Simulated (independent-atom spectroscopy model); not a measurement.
Calculated for a thin film: kinematic factor at the mean atomic weight, Rutherford cross section in the laboratory frame with L'Ecuyer screening, area = atoms × cross section. Energy loss, isotope splitting and nuclear resonances are left out, resolution is ideal, and atoms about as light as the ion give no peak. Conditions: 2 MeV ⁴He ions, scattering angle 150°.

Problem. Which composition gives this spectrum?

```
energy (keV)  relative intensity
         169                 1.2
         770                24.7
        1523               100.0
```

In this model the signal per atom, relative to the largest, is 0.00710 for the peak at 169, 0.0926 for the peak at 770, 1.00 for the peak at 1523.

A. Li₅Mn₆O₁₂
B. LiMn₈O₁₆
C. LiMn₄O₈
D. Li₅Mn₃O₈

Solution. D. Assignments: 169 Li, 770 O, 1523 Mn. Intensity over signal per atom gives Li 1.2/0.00710 ≈ 170, O 24.7/0.0926 ≈ 270, Mn 100.0/1.00 ≈ 100, in the ratio 5 : 8 : 3.
